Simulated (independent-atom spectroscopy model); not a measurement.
Simulated ion backscattering from a thin film (Rutherford cross sections with L'Ecuyer screening, mean atomic weights, no energy loss or resonances); ideal resolution, and atoms about as light as the ion give no peak. Conditions: 2 MeV ⁴He ions, scattering angle 160°.

Question: Every element of the compound shows at least one peak. Which elements are present, and in what ratio?

```tsv
energy (keV)	relative intensity
1208	22.9
1356	20.6
1600	100.0
```

In this model the signal per atom, relative to the largest, is 0.229 for the peak at 1208, 0.412 for the peak at 1356, 1.00 for the peak at 1600.

Answer: CaGa₂P₂. Assignments: 1208 P, 1356 Ca, 1600 Ga. Intensity over signal per atom gives P 22.9/0.229 ≈ 100, Ca 20.6/0.412 ≈ 50, Ga 100.0/1.00 ≈ 100, in the ratio 2 : 1 : 2.
